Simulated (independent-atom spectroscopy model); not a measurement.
Model calculation of the angle-resolved photoelectron peak ratio of a uniform film on a substrate, with effective attenuation lengths from TPP-2M inelastic mean free paths (nominal band gaps) corrected for elastic scattering by the single-scattering albedo, Dirac-Hartree-Slater cross sections, magic-angle geometry in the dipole approximation. Angles are from the surface normal. Film MgF₂ (2.85 g/cm³) on Si (2.33 g/cm³), photon energy 1486.7 eV, peaks Mg 1s (film) and Si 2s (substrate).

Attenuation lengths: 0.699 nm for the film peak in the film, 3.41 nm for the substrate peak in the film and 2.75 nm in the substrate.

**Question.** The model is R = R∞·[1 − exp(−d/(L_f cos θ))]/exp(−d/(L_s cos θ)), with L_f and L_s the lengths of the film and substrate peaks in the film, and R∞ = 1.681 the ratio of the two bulk signals. How thick is the film?

```
emission angle (°)  film/substrate ratio
                 0                  1.31
                10                  1.32
                20                  1.37
                30                  1.46
                40                  1.60
                45                  1.70
                50                  1.83
                55                  1.98
```

**Answer.** d = 0.70 nm. At normal emission 1 − exp(−d/L_f) = 0.632 and exp(−d/L_s) = 0.814, which gives R ≈ 1.31.
